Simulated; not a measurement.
Consider the following.

MgSe:
```yaml
crystal:
  lattice:
    - [0.00000, 2.73611, 2.73611]
    - [2.73611, 0.00000, 2.73611]
    - [2.73611, 2.73611, 0.00000]
  atoms:
    - { symbol: Se, position: [0.00000, 0.00000, 0.00000] }
    - { symbol: Mg, position: [0.50000, 0.50000, 0.50000] }
```

This is the r²SCAN-relaxed structure.

Problem. All from plane-wave PAW r²SCAN, unless another level is named. Give the Bader charges.

Solution. Se -1.69, Mg +1.69 e.

Space group Fm-3m (rock salt). Symmetry was held in the r²SCAN relaxation.

Potentials: the later of the program's two PAW sets.
